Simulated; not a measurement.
How far is this Cd5Se from the hull?

Level of theory: DFT PBE, scalar-relativistic, plane waves, PAW. Settings: cutoff 420 eV, Γ-centred meshes spaced at most about 0.3 Å⁻¹, and about 0.25 Å⁻¹ or finer for metals (2π included), Gaussian smearing. No spin polarisation.

Formation energies are uncorrected and refer to the elements' standard structures at the same level.

Temperature and zero-point effects are left out. The reference form of Se is held partly by dispersion forces, which this level lacks.

The competitors are the elements and 2 reference phases of this chemical system (from databases or known types: CdSe, CdSe2), relaxed at the same level; other known phases may be missing.

The candidate was reached from: Be5Au type (F-43m).

```yaml
crystal:
  lattice:
    - [0.00000, 4.16898, 4.16898]
    - [4.16898, 0.00000, 4.16898]
    - [4.16898, 4.16898, 0.00000]
  atoms:
    - { symbol: Cd, position: [0.62493, 0.62493, 0.62493] }
    - { symbol: Cd, position: [0.12520, 0.62493, 0.62493] }
    - { symbol: Cd, position: [0.62493, 0.62493, 0.12520] }
    - { symbol: Cd, position: [0.62493, 0.12520, 0.62493] }
    - { symbol: Cd, position: [0.25000, 0.25000, 0.25000] }
    - { symbol: Se, position: [0.00000, 0.00000, 0.00000] }
```

Problem. Where does it stand against these competitors?

Solution. Not stable. Its formation energy is 0.134 eV/atom. The lowest competing mixture at this composition is this:

| phase | space group | source | share of atoms | ΔE_f (eV/atom) |
| --- | --- | --- | --- | --- |
| Cd | - | element | 0.6667 | -0.0060 |
| CdSe | F-43m (No. 216) | Materials Project | 0.3333 | -0.633 |

The lowest database cell of Cd (-0.0060) lies slightly below the reference, hence the non-zero entry.

The mixture lies at -0.215 eV/atom, and the candidate lies 0.35 eV/atom above it. The candidate matches no cell in the subsets of the Crystallography Open Database and the Materials Project at hand. The margin is far too high for a likely synthesis.
